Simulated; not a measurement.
K2Sn2O3 in space group I2_13 (No. 199; K on 8a, Sn on 8a, O on 12b) at seven volumes, DFT-r²SCAN with PAW potentials, shape and atoms relaxed at each. One row is withheld.

```json
[
 {"V (Å³/atom)": "18.992", "P (GPa)": "?"},
 {"V (Å³/atom)": "19.619", "P (GPa)": "1.94"},
 {"V (Å³/atom)": "20.245", "P (GPa)": "0.87"},
 {"V (Å³/atom)": "20.871", "P (GPa)": "0.00"},
 {"V (Å³/atom)": "21.497", "P (GPa)": "-0.73"},
 {"V (Å³/atom)": "22.123", "P (GPa)": "-1.30"},
 {"V (Å³/atom)": "22.749", "P (GPa)": "-1.76"}
]
```

### Question
Fit the shown pressures and predict the withheld one.

### Answer
P = (3/2)B₀(x^(7/2) − x^(5/2))[1 + (3/4)(B′ − 4)(x − 1)] with x = (V₀/V)^(2/3). Least squares on the six rows gives V₀ = 20.864 Å³/atom, B₀ = 26.3 GPa, B′ = 5.89. At V = 18.992, x = 1.0647 and P = 3.26 GPa. The run itself gave 3.20 GPa.

The workflow started from a Materials Project entry (that database holds measured and hypothetical structures alike); the Crystallography Open Database copy checked does not list it. COD files the formula under space group No. 166, so this cell is another polymorph or a model. Whether it is the stable phase at ambient conditions was not checked. The r²SCAN relaxation kept the symmetry of its start; whether a distortion lowers the energy is not shown. Scalar-relativistic: spin–orbit coupling is off unless named, which matters more the heavier the elements.

Potentials: the later of the program's two PAW sets.
